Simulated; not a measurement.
**Phonon dispersion of TaO₃**

The calculation used DFT PBE, scalar-relativistic, plane waves, PAW. Cutoff 420 eV, 12×12×12 k-points (Γ-centred), Fermi-Dirac smearing of 0.15 eV. No spin polarisation. Phonons by linear response, acoustic sum rule imposed.

Equilibrium structure at this level:
```xyz
4
Lattice="3.9538 0.0000 0.0000 0.0000 3.9538 0.0000 0.0000 0.0000 3.9538" Properties=species:S:1:pos:R:3 pbc="T T T"
Ta    0.0000    0.0000    0.0000
O     1.9769    0.0000    0.0000
O     0.0000    1.9769    0.0000
O     0.0000    0.0000    1.9769
```

The cell was found from a structure generator's guess, not taken from experiment. In a metal, frequencies and elastic constants depend on the k mesh and the smearing, soft modes and shear constants most. Some empty bands missed the eigensolver's threshold. Spin–orbit coupling is left out, which matters for heavy elements. The q mesh is coarse, so values between its points are rough.

Force constants from linear response on a 2×2×2 q mesh.

Path: Γ–X–M–Γ–R–X | R–M. Only the points of the 2×2×2 mesh were computed; the rest is interpolation, which is rough on so few points. On the mesh no mode is imaginary. Distance along the path (Å⁻¹), then the branches (cm⁻¹, negative for imaginary):
```
0.000  0 0 0 138 138 138 197 197 197 521 521 521
0.199  20 20 84 146 146 168 193 203 203 519 519 557
0.397  28 28 140 159 159 183 207 222 222 514 514 644
0.596  29 29 164 164 172 174 225 245 245 508 508 727
0.795  28 28 166 166 167 186 229 256 256 505 505 759
0.993  31 77 156 178 180 184 213 256 284 503 541 767
1.192  33 128 132 179 194 203 212 255 320 497 614 793
1.391  31 112 159 173 198 200 243 255 347 490 663 833
1.589  30 105 170 170 198 198 255 255 356 487 678 854
1.870  32 119 162 162 199 199 238 247 337 494 652 810
2.151  34 132 135 151 193 196 198 228 287 507 593 695
2.432  26 79 87 156 158 180 188 206 217 517 540 572
2.713  0 0 0 138 138 138 197 197 197 521 521 521
3.057  79 79 88 160 160 181 209 219 219 539 539 587
3.401  127 127 129 146 156 156 281 281 291 596 596 741
3.745  116 125 125 150 150 150 333 333 337 665 665 879
4.089  106 106 106 156 156 156 353 353 353 695 695 932
4.370  110 118 122 148 148 160 334 343 345 667 681 898
4.651  121 123 125 151 153 171 283 314 323 598 631 826
4.932  74 78 150 168 182 194 212 278 288 531 548 774
5.213  28 28 166 166 167 186 229 256 256 505 505 759
5.312  106 108 108 153 157 157 350 350 353 691 695 927
5.511  105 125 125 133 161 161 332 332 354 650 690 900
5.709  95 105 156 156 166 166 300 300 355 572 683 870
5.908  45 105 170 170 190 190 263 263 356 499 678 856
```

The PBE phonon run behind this took 12 min of wall time on one thread of Arm Neoverse V1, with a peak memory of 1.2 GiB. Command: `dft run input.yaml --threads 1 --pin off --max-ram 2560MiB --backend cpu --events-out ev --progress --plain --runs-dir out`. The host was shared, so the time is rough. The program was a development build.
